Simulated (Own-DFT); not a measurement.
# Energy and forces against displacement in twinned zincblende GaAs, 48 atoms (As24Ga24)

Calculated results; nothing here was measured. They come from Own-DFT, an in-house plane-wave density functional program, since retired, whose code no person has reviewed. Each row is one single-point run on a periodic cell that was not relaxed, without spin or spin-orbit coupling.

Settings of every run: PBE; PseudoDojo norm-conserving scalar-relativistic files; cutoff 42 hartree; 4 x 4 x 2 k mesh centred on Gamma; Fermi-Dirac smearing of 0.1 eV.

Known limits: forces on such cells moved up to 12 meV/angstrom on a denser k mesh; stress not checked against mesh or cutoff.

Cell vectors in Å: (5.653, -5.653, 0.000); (0.000, 5.653, -5.653); (11.307, 11.307, 11.307). In each run every atom was moved at random and independently from its ideal site; u is the rms move along one axis. E is the free energy for each atom above the fitted value at u = 0, and F the rms of the force components.

```
run   u (Å)  E (meV/atom)  F (eV/Å)  largest force (eV/Å)  P (GPa)
  1  0.0275          11.9     0.343                  1.11     3.53
  2  0.0294          12.7     0.355                  1.19     3.54
  3  0.0333          18.3     0.440                  1.58     3.63
  4  0.0545             ?         ?                     ?        ?
  5  0.0615          62.8     0.870                  4.63     4.25
  6  0.0620          62.6     0.828                  2.82     4.29
  7  0.0976         168.7     1.593                  5.80     5.72
  8  0.1062         146.9     1.292                  5.79     5.28
```

## Worked fit

For small independent moves the energy grows as E = (3/2) K u², with K the mean stiffness felt by one atom. The runs with u up to 0.11 Å give K = 10.5 ± 0.7 eV/Å², with residuals divided by u² + 0.0006 Å², since the noise grows with the moves. The scatter is 4.7 meV/atom at u = 0.05 Å. The forces follow F = G u with G = 13.5 eV/Å²; no force at u = 0 is resolved. G exceeds K because the moves of its neighbours add to the force on an atom, and stiffness differs between atoms. The pressure follows P = 3.45 + 196 u² GPa: at fixed volume, shortened bonds push harder than stretched ones pull.

## Withheld run

Question: what energy and rms force should run 4 give?

The fit gives 47 ± 6 meV/atom and about 0.74 eV/Å. The calculation gave 47.8 meV/atom and 0.734 eV/Å.
